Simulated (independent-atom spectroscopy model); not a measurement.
Simulated ion backscattering from a thin film (Rutherford cross sections with L'Ecuyer screening, mean atomic weights, no energy loss or resonances); ideal resolution, and atoms about as light as the ion give no peak. Conditions: 1 MeV ⁴He ions, scattering angle 170°.

Q: Which composition gives this spectrum?

```tsv
energy (keV)	relative intensity
763	3.6
907	100.0
926	91.8
```

In this model the signal per atom, relative to the largest, is 0.119 for the peak at 763, 0.653 for the peak at 907, 1.00 for the peak at 926.

A. Dy₁₂Ni₆Pb
B. Dy₅NiPb₃
C. Dy₁₀Ni₃Pb₅
D. Dy₁₀Ni₃Pb₃

A: B. Assignments: 763 Ni, 907 Dy, 926 Pb. Intensity over signal per atom gives Ni 3.6/0.119 ≈ 31, Dy 100.0/0.653 ≈ 150, Pb 91.8/1.00 ≈ 92, in the ratio 1 : 5 : 3.
